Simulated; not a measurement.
A starting guess for AlNi:

```xyz
2
Lattice="1.3390 0.7731 4.2782 -1.3390 0.7731 4.2782 0.0000 -1.5462 4.2782" Properties=species:S:1:pos:R:3 pbc="T T T"
Al     0.0000     0.0000     0.0000
Ni     0.0000     0.0000     6.4173
```
Starting moments (μB, in the order of the atoms Al Ni): 0.0 2.0.

### Question
What pressure does PBE in a plane-wave PAW code find here?

### Answer
-7.2 GPa.

### Question
Cell and atoms are relaxed under the start's symmetry. What changes?

### Answer
The volume shrinks by 5.1 % and the energy changes by -88 meV/atom; space group R-3m. Structure at the end of this first relaxation, on a 14×14×14 k-mesh:
```xyz
2
Lattice="1.3650 0.7881 3.9053 -1.3650 0.7881 3.9053 0.0000 -1.5762 3.9053" Properties=species:S:1:pos:R:3 pbc="T T T"
Al     0.0000     0.0000     0.0000
Ni     0.0000     0.0000     5.8579
```

A made-up cell: these elements were put on the sites of a structure type; neither database checked (COD, Materials Project) lists it. It is not the phase usual at ambient conditions (space group No. 221). Symmetry was held in the PBE relaxation; its stability against distortions is not shown here. The workflow began spin-polarised and lost its moments.

Potentials: the later of the program's two PAW sets.
